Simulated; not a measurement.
Input file for the program:

Input:
```yaml
crystal:
  lattice:
    - [-1.9537701979, 4.9523985912, 3.3899476837]
    - [1.9537701979, -4.9523985912, 3.3899476837]
    - [1.9537701979, 4.9523985912, -3.3899476837]
  atoms:
    - { symbol: Ni, position: [0.6164749276, 0.9940690275, 0.6224059001] }
    - { symbol: Ni, position: [0.3716631274, 0.9940690275, 0.3775940999] }
    - { symbol: Ni, position: [0.1273263231, 0.0026172868, 0.1247090363] }
    - { symbol: Ni, position: [0.8779082505, 0.0026172868, 0.8752909637] }
    - { symbol: Ni, position: [0.665527873, 0.665527873, 0.0] }
    - { symbol: Ni, position: [0.0874242617, 0.3328883581, 0.7545359036] }
    - { symbol: Ni, position: [0.5783524544, 0.3328883581, 0.2454640964] }
    - { symbol: Ge, position: [0.9165938398, 0.6661203691, 0.2504734707] }
    - { symbol: Ge, position: [0.4156468984, 0.6661203691, 0.7495265293] }
    - { symbol: Ge, position: [0.3163843043, 0.3163843043, 0.0] }
    - { symbol: Ge, position: [0.8609277397, 0.3609277397, 0.5] }
kpoints:
  mp_grid: { grid: [12, 12, 12] }
basis: { xc_grid: 2 }
hamiltonian:
  xc: pbesol
  pseudopotentials: { kind: paw }
scf:
  occupations: { method: gaussian, width: 0.05 }
relax:
  f_tol: 0.002
  max_steps: 60
  cell: { stress_tol: 0.03 }
output: { eigenvalues: true }
```

Output (shortened):

```
Pseudopotential: Ni, paw, valence charge 18
Pseudopotential: Ge, paw, valence charge 14
Functional definition: PBEsol
Crystal: 11 atoms, lattice volume = 131.202 Å³
Basis set: ecut = 420 eV, 2557 PW (Γ), exchange–correlation on 90×90×90 points (8 copies of the dense FFT grid, shifted against one another)
Bands: 110, of which v1, the nominal top of the filled ones, is band 91 counted from 1 (90 counted from 0)
Symmetry: 4 space group operations
Space group: Imm2 (ITA 44), of the structure as read, at distance tolerance 5.1e-5 Å
k-points: 280 of 1728 (time reversal used)
SCF 1 converged in 9 iterations: F = -57652.576309 eV  dr2 = 1.65e-8
relax step   1: F+E_penalty+E_count = -57652.57630912 eV  Δ(F+E_penalty+E_count) = +0.000e0 eV  max|allowed force component| = 4.970e-3 eV/Å  Δτ_max = 0.0000 Å  P = -0.007 GPa  Ω = 131.202 Å³  (9 SCF iters, dr2 threshold 1.00e-7 eV, accepted)
Crystal: 11 atoms, lattice volume = 131.202 Å³
SCF 2 converged in 6 iterations: F = -57652.576320 eV  dr2 = 5.09e-10
relax step   2: F+E_penalty+E_count = -57652.57631991 eV  Δ(F+E_penalty+E_count) = -1.079e-5 eV  max|allowed force component| = 3.245e-3 eV/Å  Δτ_max = 0.0003 Å  P = -0.004 GPa  Ω = 131.202 Å³  energy of the carried Pulay correction = +3.358e-7 eV  (6 SCF …
Crystal: 11 atoms, lattice volume = 131.201 Å³
SCF 3 converged in 7 iterations: F = -57652.576328 eV  dr2 = 3.18e-10
relax step   3: F+E_penalty+E_count = -57652.57632760 eV  Δ(F+E_penalty+E_count) = -7.689e-6 eV  max|allowed force component| = 1.061e-3 eV/Å  Δτ_max = 0.0007 Å  P =  0.000 GPa  Ω = 131.201 Å³  energy of the carried Pulay correction = +5.462e-7 eV  (7 SCF …
Crystal: 11 atoms, lattice volume = 131.201 Å³
SCF 4 converged in 11 iterations: F = -57652.576327 eV  dr2 = 5.00e-16
relax step   4: F+E_penalty+E_count = -57652.57632696 eV  Δ(F+E_penalty+E_count) = +6.386e-7 eV  max|allowed force component| = 1.062e-3 eV/Å  Δτ_max = 0.0000 Å  P =  0.000 GPa  Ω = 131.201 Å³  stress off target by 2.67e-3 GPa  SCF on the basis re-selected at …
SCF converged after 11 iterations
Stability not checked: this state was not tested for a lower state beside it, because too few of the mixer's solves of this state at the end of the SCF gave a …
Free energy (F): -57652.576327 eV
Harris-Foulkes:  -57652.576327 eV  (|F-HF|=7.28e-12)
Internal energy: -57652.568356 eV  (E = F + TS)
E sigma→0 (E₀):  -57652.572341 eV
Entropy (-TS):   -0.007971 eV (-0.725 meV/atom)
Fermi energy:    17.361371 eV
--- Per-component energies (eV) ---
  E_band       = -2230.631215
  E_kinetic    = 2453.944800
  E_local      = -33700.487146  (includes V_loc(G=0)·N_el)
  E_nonlocal   = 6165.646977
  E_hartree    = 14427.823344
  E_xc         = -899.281859
  E_vxc        = -1035.269157  (∫ρ·V_xc dr)
  E_paw        = -19110.174770  (= ΣΔE_a)
  E_vpaw       = -4970.118072  (= ΣTr[D̂ρ^β])
  E_aug_tail   = 0.004695  (compensation charges beyond the density's cutoff)
  E_ewald      = -26995.097164
  E_core_change = 5.052767  (= ΣΔE_core)
  E_smearing   = -0.007971  (= −TS)
  E_closure    = 0.000000  (closes the sum)
  Σ components = -57652.576327   (vs F -57652.576327, Δ=0.00e0)
--- Forces (eV/Å), atoms counted from 1 ---
  atom   1  Ni     0.00000000    -0.00023914    -0.00043252
  atom   2  Ni     0.00000000     0.00023914    -0.00043252
  atom   3  Ni     0.00000000     0.00030368    -0.00008356
  atom   4  Ni     0.00000000    -0.00030368    -0.00008356
  atom   5  Ni     0.00000000     0.00000000     0.00021222
  atom   6  Ni     0.00000000    -0.00106166    -0.00000181
  atom   7  Ni     0.00000000     0.00106166    -0.00000181
  atom   8  Ge     0.00000000    -0.00022265     0.00012537
  atom   9  Ge     0.00000000     0.00022265     0.00012537
  atom  10  Ge     0.00000000     0.00000000     0.00003716
  atom  11  Ge     0.00000000     0.00000000     0.00053564
  max |Σ_I F_I| component: 6.95e-9 eV/Å
--- Stress (GPa, compression-positive) ---
        0.000316       0.000000       0.000000
        0.000000      -0.002671       0.000000
        0.000000       0.000000       0.001166
  P = ⅓ Tr σ = -0.0004 GPa (-0.004 kbar)
--- Band table (eV; the first three rows and the last of 280) ---
  k-point 0: bands = ["-85.8645", "-85.8643", "-85.6754", "-85.6420", "-85.6359", "-85.4158", "-85.4079", "-46.4957", "-46.4953", "-46.4836", "-46.4827", "-46.3392", "-46.3376", "-46.2903", "-46.2602", "-46.2425", "-46.2242", "-46.2050", "-46.1994", …
  k-point 1: bands = ["-85.8645", "-85.8643", "-85.6754", "-85.6420", "-85.6359", "-85.4158", "-85.4079", "-46.4958", "-46.4953", "-46.4836", "-46.4828", "-46.3393", "-46.3377", "-46.2904", "-46.2600", "-46.2425", "-46.2242", "-46.2052", "-46.1995", …
  k-point 2: bands = ["-85.8645", "-85.8643", "-85.6754", "-85.6420", "-85.6358", "-85.4159", "-85.4079", "-46.4958", "-46.4954", "-46.4837", "-46.4831", "-46.3394", "-46.3380", "-46.2906", "-46.2593", "-46.2425", "-46.2243", "-46.2055", "-46.1996", …
  k-point 279: bands = ["-85.8645", "-85.8643", "-85.6754", "-85.6422", "-85.6357", "-85.4159", "-85.4078", "-46.4963", "-46.4952", "-46.4837", "-46.4827", "-46.3389", "-46.3378", "-46.2921", "-46.2556", "-46.2424", "-46.2241", "-46.2082", "-46.1990", …
--- Relaxed structure (3 steps of the walk, 3 accepted, 1 SCFs on fresh bases) ---
  F+E_penalty+E_count = -57652.57632696 eV   max|allowed force component| = 1.062e-3 eV/Å   (the final SCF, on the basis selected at the relaxed cell)
  cell:  # Å, volume = 131.2010 Å³
    - [-1.9536173998251798, 4.953416862886845, 3.3894768402242708]
    - [1.9536173998251798, -4.953416862886845, 3.3894768402242708]
    - [1.9536173998251798, 4.953416862886845, -3.3894768402242708]
  atoms:
    - { symbol: Ni, position: [0.6163776399217233, 0.9939348590918837, 0.6224427808298398] }
    - { symbol: Ni, position: [0.371492078262044, 0.9939348590918837, 0.37755721917016044] }
    - { symbol: Ni, position: [0.1273578918600731, 0.002697111577437799, 0.12466078028263534] }
    - { symbol: Ni, position: [0.8780363312948026, 0.002697111577437786, 0.8753392197173651] }
    - { symbol: Ni, position: [0.6654964849633833, 0.6654964849633833, 0.0] }
    - { symbol: Ni, position: [0.08743676606558795, 0.33291324449550563, 0.7545235215700825] }
    - { symbol: Ni, position: [0.5783897229254231, 0.3329132444955056, 0.24547647842991763] }
    - { symbol: Ge, position: [0.9165354407476363, 0.6661181462069901, 0.2504172945406464] }
    - { symbol: Ge, position: [0.41570085166634374, 0.6661181462069902, 0.7495827054593538] }
    - { symbol: Ge, position: [0.3163970907933486, 0.31639709079334855, -5.994189812862814e-18] }
    - { symbol: Ge, position: [0.861009701449634, 0.36100970144963396, 0.5] }
```

Cost: about 30 core-minutes (a rough figure) on shared cores.

The workflow started from a Materials Project entry (that database holds measured and hypothetical structures alike); the Crystallography Open Database copy checked does not list it. Whether it is the stable phase at ambient conditions was not checked. Symmetry was held in the PBEsol relaxation; whether a distortion lowers the energy is not shown. The run is not spin-polarised. Scalar-relativistic: spin–orbit coupling is off unless named, which matters more the heavier the elements.

Potentials: the later of the program's two PAW sets.

The program is a plane-wave DFT code.
